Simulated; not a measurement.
In PBEsol in a plane-wave PAW code, Ni3Sn in the hexagonal phase (P6_3/mmc; Sn on 2c, Ni on 6h) relaxes to a = 5.231 Å, c = 4.193 Å. Sn has 12 nearest neighbours from 2.62 Å (anticuboctahedral); Ni has 12 nearest neighbours from 2.50 Å (anticuboctahedral). Its formation energy from the elements is -0.22 eV/atom, with no fitted shifts.

Electronic character: metallic (no gap). Gap from PBEsol with spin–orbit coupling: none (metallic). The magnetic state found is non-magnetic (starting moments vanished).

The bulk modulus is 189 GPa. The relaxed-ion elastic constants in GPa are C11 = 298, C12 = 135, C13 = 128, C33 = 330, C44 = 61.2. The elastic constants imply a Debye temperature near 398 K.

The workflow started from an entry of the Crystallography Open Database (COD), which files this formula under 3 space groups. Its standing as an ambient phase is unchecked. The cell was relaxed with PBEsol under the symmetry of its start; whether a distortion lowers the energy is not shown. The workflow began spin-polarised and lost its moments. As this level gives no gap, shear constants depend on the k-mesh and smearing (Fermi–Dirac, 0.1 eV here). Axis ratios of metals converge slowly with the k-mesh, so a and c are less sure than the volume. The references are the lowest solids computed at this level, not always the standard phases. Scalar-relativistic: spin–orbit coupling is off unless named, which matters more the heavier the elements.

Potentials: the later of the program's two PAW sets.
